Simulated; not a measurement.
One crystal and one scan (frozen-phonon scan) at two levels, PBE (plane waves to 420 eV, PAW, scalar-relativistic) and LDA (plane waves to 420 eV, PAW, scalar-relativistic), each from its own relaxed cell and on its own mesh. The cell and displacement pattern shown are those of PBE; the LDA scan follows LDA's own mode at the same q, also mostly a motion of S but with a somewhat larger share of Pb.

Starting cell, PbS (rock salt):

```
CELL_PARAMETERS angstrom
      0.00000     6.00905     6.00905
      3.00453     3.00453     6.00905
      3.00453     3.00453     0.00000
ATOMIC_POSITIONS crystal
  Pb 0.00000 0.00000 0.00000
  Pb 0.50000 0.00000 0.00000
  S  0.00000 0.50000 0.50000
  S  0.50000 0.50000 0.50000
```

The atoms are displaced by Q × the pattern below (from a DFPT mode at X = (0.5, 0.5, 0.0), largest move 1; Q in Å), at fixed cell. It is one choice among 2 degenerate patterns. (q is in reciprocal vectors of the primitive cell; the cell shown is doubled to hold the pattern.)

```
atom      x       y      z
----  -----  ------  -----
Pb1   0.000  -0.013  0.000
Pb2   0.000   0.013  0.000
S3    0.000   1.000  0.000
S4    0.000  -1.000  0.000
```

PbS was relaxed with its symmetry unable to fall. Spin-orbit coupling is left out, though Pb is heavy. The relaxation of PbS began in Pnma and ended in this group. Percentages come from the unrounded values.

Results of PBE:

* **Lattice constant a (Å)**: 6.009
* **Band gap of the relaxed cell, no spin-orbit coupling (eV)**: 0.49
* **Harmonic wavenumber from the curvature (finite differences) (cm⁻¹ (negative: imaginary))**: 84
* **Shape of the curve**: a single well with its minimum at or next to zero displacement

Question: Estimate the LDA values.

Answer: 
```
quantity                                                                                    LDA        PBE − LDA
----------------------------------------------------------------------------------------  -----  ---------------
Lattice constant a (Å)                                                                    5.846  +0.163 (+2.8 %)
Band gap of the relaxed cell, no spin-orbit coupling (eV)                                  0.06            +0.43
Harmonic wavenumber from the curvature (finite differences) (cm⁻¹ (negative: imaginary))    110      -26 (-23 %)
```

PBE gives the higher value for: lattice constant a; band gap of the relaxed cell, no spin-orbit coupling. PBE gives the lower value for: harmonic wavenumber from the curvature. Both give the same shape of the curve: a single well with its minimum at or next to zero displacement.

(A displaced cell: forces are minus the slopes of the energy, force constants its curvatures, and phonons follow from these.)
